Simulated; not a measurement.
Task: Each is relaxed and computed with r²SCAN (plane waves, PAW). Which is the only metal?
(A) SiO2, R-3m (Si on 3a, O on 6c)
(B) CaSi2Au2, I4/mmm (Ca on 2a, Si on 4e, Au on 4d)
(C) CaZrN2, R-3m (Ca on 3a, Zr on 3b, N on 6c)
(D) CsCaBr3, cubic perovskite

Result: B, CaSi2Au2, I4/mmm (Ca on 2a, Si on 4e, Au on 4d). CaSi2Au2: metal; SiO2: gap 7.33 eV (indirect); CaZrN2: gap 0.83 eV (indirect); CsCaBr3: gap 5.20 eV (indirect). Not the usual ambient phase: SiO2, R-3m (Si on 3a, O on 6c). Standing as an ambient phase not checked: CaSi2Au2, I4/mmm (Ca on 2a, Si on 4e, Au on 4d); CaZrN2, R-3m (Ca on 3a, Zr on 3b, N on 6c); CsCaBr3, cubic perovskite. Weakly bound layers, chains or molecules computed without a dispersion correction, so cells and soft constants are ill determined: SiO2, R-3m (Si on 3a, O on 6c). All cells were relaxed under the symmetry of their starts (and spin orders); stability against distortions was not tested throughout. Rows with no word on spin ran without spin polarisation. Scalar-relativistic: spin–orbit coupling is off unless named, which matters more the heavier the elements.

Potentials: the later of the program's two PAW sets.
